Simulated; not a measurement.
# Ba$_{2}$TiO$_{4}$ (F-43m)

Method: DFT PBE, scalar-relativistic, plane waves, PAW.

Settings: cutoff 420 eV, Γ-centred mesh 8×8×8 on the computed 7-atom cell, Gaussian smearing of 0.10 eV; collinear spin from starting moments 0.2 0.2 2.6 0.7 0.7 0.7 0.7 μB.

The structure is relaxed at this level of theory with its symmetry kept, and needn't be the ground state of this composition.

```xyz
7
Lattice="0.0000 4.2763 4.2763 4.2763 0.0000 4.2763 4.2763 4.2763 0.0000" Properties=species:S:1:pos:R:3 pbc="T T T"
Ba    4.2763    4.2763    4.2763
Ba    6.4145    6.4145    6.4145
Ti    2.1382    2.1382    2.1382
O     5.1380    7.6909    5.1380
O     7.6909    7.6909    7.6909
O     7.6909    5.1380    5.1380
O     5.1380    5.1380    7.6909
```

(1) Formation energy from the elements' standard states (uncorrected)?

(2) Kohn–Sham band gap?

(3) Density of states at the Fermi level?

(4) Orbital (Löwdin) character within 0.5 eV of the Fermi level?

(5) Bader charge by site (e)?

(6) Total moment?

(7) Moment by site (μB)?

Spin-orbit coupling is left out, which matters for the bands of heavy elements.

Only this magnetic start was tried.

Results:

(1) +0.254 eV/atom.

(2) none (metal).

(3) 1.3 states/eV per cell.

(4) Ti 3d 41 %, O 2p 39 %, Ti 4s 8 %, unprojected 6 %.

(5) Ba (1 in the cell) 1.32, Ba (1 in the cell) 1.31, Ti (1 in the cell) 0.82, O (4 in the cell) -0.86.

(6) 5.97 μB per cell.

(7) Ba1 0.15, Ba2 0.16, Ti3 2.40, O4 0.64, O5 0.64, O6 0.64, O7 0.64.

Another cell of Ba2TiO4 relaxed alike, in P4/mmm, lies 3.14 eV/atom lower, so this cell isn't the stable form at this level.

The cell was found from a structure generator's guess, not taken from experiment. Löwdin shares on free-atom orbitals overweight diffuse shells.

Wall times with 7 atoms in the input, where recorded: PBE cell relaxation (2 runs), 57 s to 3.2 min each; PBE single point, 4.5 min. They ran on one thread of Arm Neoverse V1 or Intel Xeon Platinum 8259CL (Skylake/Cascade Lake). Launch command: `dft run input.yaml --threads 1 --pin off --max-ram 2560MiB --backend cpu --events-out ev --progress --plain --runs-dir out`. The times give a sense of scale, and aren't a controlled comparison. The hosts were shared, so the times are rough. The program was a development build.
